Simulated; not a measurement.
CsEu (P-6m2), DFT, LDA, all-electron PAW with datasets made for the crystal, scalar-relativistic.

Command: `dft run input.yaml --threads 2 --pin off --max-ram 5120MiB --backend cpu --events-out ev --progress --plain --runs-dir out`

```yaml
crystal:
  lattice:
    - [4.4644198847, 0.0, 0.0]
    - [-2.2322099423, 3.8663010333, 0.0]
    - [0.0, 0.0, 8.008631]
  atoms:
    - { symbol: Cs, position: [0.0, 0.0, 0.5] }
    - { symbol: Eu, position: [0.6666666667, 0.3333333333, 0.0], spin: 7.2 }
magnetization:
  spin_polarized: true
kpoints:
  mp_grid: { grid: [12, 12, 5] }
  band_path:
    path:
      - [0.0, 0.0, 0.0]
      - [0.5, 0.0, 0.0]
      - [0.3333333333, 0.3333333333, 0.0]
      - [0.0, 0.0, 0.0]
      - [0.0, 0.0, 0.5]
      - [0.5, 0.0, 0.5]
      - [0.3333333333, 0.3333333333, 0.5]
      - [0.0, 0.0, 0.5]
      - [0.5, 0.0, 0.5]
    npoints: 8
scf:
  occupations: { method: fermi_dirac, width: 0.05 }
hamiltonian:
  xc: lda
  pseudopotentials: { kind: all_electron, datasets: crystal }
output:
  eigenvalues: false
  eigenstates:
    nscf_kmesh: { grid: [12, 12, 5] }
    top_band: c60
    exchange_couplings: { magnetic: [{ species: Eu }] }
```

How does this run end?

The ground state converged, and the step after it failed.
```
Warning: where an SCF of this run starts from atoms to list the orders of its open shells, Eu (site 1, from 0) starts with 6.00 μB on its 4f shell and 1.00 μB on its 5d shell, in the place of the 7.20 μB that the deck gives it: its open shells can hold no more by Hund's first rule. To start from spheres of the given moment, type scf.initial_density.shell_occupations: []
settings of this run that can trade accuracy for cost: output.eigenvalues: false. Do not mix this run's numbers with those of runs without the same settings; the input reference describes each key
hamiltonian.pseudopotentials.datasets: crystal makes datasets for this crystal and solves the spheres of its atoms anew in each pass: cutoff 340.0 eV, the density's 1360.0 eV; for an error of 0.50 meV an atom under PBE, 1.0 meV for the cell; an energy difference from a run of another recipe may be off by several times the error for the cell, under r2SCAN by more, where some 0.1 meV an atom stays a …
band count auto-derived: 28 (N_el = 36.0; filled up to band 18; 26 by the electrons, moments and atoms)
Engine: dft
Pseudopotentials: kind: all_electron
Pseudopotential: Cs, paw, valence charge 19, recommended cutoff 340 eV (normal), crystal/all_electron/lda/scalar/gaussian/Cs, Koelling and Harmon's equation, gaussian nucleus
Pseudopotential: Eu, paw, valence charge 17, recommended cutoff 340 eV (normal), crystal/all_electron/lda/scalar/gaussian/Eu, Koelling and Harmon's equation, gaussian nucleus
Functional definition: SPW92
  exchange = slater_x
  correlation = pw_c
a search for the magnetic state begins, with frozen cores and fixed partial waves. It gives no result and prints no iterations
the search for the magnetic state of this step took 13 SCF iterations with frozen cores. It stayed in its first state, in which the spheres begin
Crystal: 2 atoms, lattice volume = 138.235 Å³
Basis set: ecut = 340 eV, 1957 PW (Γ)
Bands: 28, of which v1, the nominal top of the filled ones, is band 18 counted from 1 (17 counted from 0)
Symmetry: 12 space group operations
Space group: P-6m2 (ITA 187), of the structure as read, at distance tolerance 5.2e-5 Å
Magnetic group: BNS 187.209 (UNI 1439), of the structure as read, at distance tolerance 5.2e-5 Å
k-points: 57 of 720 (time reversal used)
Non-local potential: Cs, projectors of the file, l = 0: 2, l = 1: 1, l = 2: 3
Non-local potential: Eu, projectors of the file, l = 0: 2, l = 1: 2, l = 2: 1, l = 3: 2
PAW form: soft (Blöchl's): semilocal exchange-correlation on the pseudo side does not see the compensation charge
PAW one-centre angular grid: Cs, 590 points (default); XC on its mesh's 1853 points in the sphere
PAW one-centre angular grid: Eu, 590 points (default); XC on its mesh's 1841 points in the sphere
Initial density: read from a saved state, or passed on in memory by an earlier SCF of this step, an earlier step, the calling program or the single point that the run made first
Starting moments: Σ|m| = 7.2 μB on 1 of 2 sites; this step starts from the density that it was given
Initial wavefunctions: pseudopotential atomic-orbital guess
Functional: x = slater, c = lda
iter 1 solved again at ethr=6.31e-4 eV; its pass at ethr=1.00e-1 eV (dr2=2.27e-1 eV) is discarded
[...]
Internal energy: -506589.690976 eV  (E = F + TS)
E sigma→0 (E₀):  -506589.703017 eV
Entropy (-TS):   -0.024082 eV (-12.041 meV/atom)
Past the cutoff: waves up to 1.5 times it would add -0.000922 eV an atom, which no energy here includes
By the cutoff:   a pressure is off by up to 0.017 GPa (6 times that energy over an atom's volume, and 0.004 GPa: a bound that held against runs at twice the plane waves)
Past the cutoffs: a stress includes 0.0025 GPa for waves and charges beyond them
In the spheres:  the bands' charges fall short by 4.4e-6 e at most (sound up to 1e-3)
Fermi energy:    6.082141 eV
--- Per-component energies (eV) ---
  E_band       = -804.004249
  E_kinetic    = 429.606589
  E_local      = -4911.744806  (includes V_loc(G=0)·N_el)
  E_nonlocal   = -503.167651
  E_hartree    = 2223.209672
  E_xc         = -231.999949
  E_vxc        = -302.138627  (∫ρ·V_xc dr)
  E_paw        = -512057.468530  (= ΣΔE_a)
  E_vpaw       = -11706.914599  (= ΣTr[D̂ρ^β])
  E_ewald      = -3282.068474
  E_smearing   = -0.024082  (= −TS)
  E_closure    = 11743.942172  (closes the sum)
  Σ components = -506589.715058   (vs F -506589.715058, Δ=0.00e0)
  The terms above E_closure are by the made datasets' own strengths, without shells solved beside the bands.
--- Band table (eV; the first three rows and the last of 114) ---
  k-point 0 ↑: bands = ["-64.7262", "-64.7262", "-64.7132", "-64.7132", "-64.7097", "-35.8576", "-17.4605", "-14.7675", "-14.6749", "-14.6749", "-4.2170", "-3.9354", "-3.9354", "2.9518", "5.2952", "5.4131", "5.4219", "5.4501", "5.4501", "5.4666", "5.4666", "5.5026", "6.5309", "7.5507", "7.5507"]
  k-point 1 ↑: bands = ["-64.7262", "-64.7262", "-64.7132", "-64.7132", "-64.7097", "-35.8576", "-17.4605", "-14.7674", "-14.6749", "-14.6749", "-4.2203", "-3.9354", "-3.9354", "3.0622", "5.0650", "5.4102", "5.4228", "5.4503", "5.4503", "5.4667", "5.4667", "5.5026", "6.6096", "7.4931", "7.5427"]
  k-point 2 ↑: bands = ["-64.7262", "-64.7262", "-64.7132", "-64.7132", "-64.7097", "-35.8576", "-17.4606", "-14.7672", "-14.6749", "-14.6749", "-4.2256", "-3.9354", "-3.9354", "3.2958", "4.6637", "5.4105", "5.4217", "5.4508", "5.4508", "5.4667", "5.4667", "5.5026", "6.7594", "7.3376", "7.5310"]
  k-point 56 ↓: bands = ["-64.7228", "-64.7228", "-64.7105", "-64.7105", "-64.7072", "-32.8627", "-17.3820", "-12.4787", "-12.4679", "-12.4673", "-4.3874", "-4.3823", "-4.0531", "6.4839", "6.5846", "6.8348", "7.1301", "7.1710", "7.7456", "8.7445", "9.1207", "9.4075", "9.8773", "10.0182", "10.0191"]
settings of this run that can trade accuracy for cost: output.eigenvalues: false. Do not mix this run's numbers with those of runs without the same settings; the input reference describes each key
Error: the norm of a band or of a sum of bands, with what the atoms' spheres take of it, is -4.266, and has to be over 0.02; with hamiltonian.pseudopotentials.dataset_attempts: first (leave it out) a run has one attempt alone, as have the first cell under checkpoint.read, a study of thermal expansion and a cell behind the run's first close except in relaxations and dynamics; check the atoms' distances and scf.occupations, raise scf.max_iter, set a smaller hamiltonian.pseudopotentials.dataset_error (without dataset_recipe), or set another kind (and leave the keys of all_electron out)
```

Cost: the run behind this (2 atoms in its input) lasted 4 min of wall time on 2 threads of Intel Xeon Platinum 8375C (Ice Lake), with a peak memory of 2.6 GiB. The host was shared with other jobs. The program was a development build.
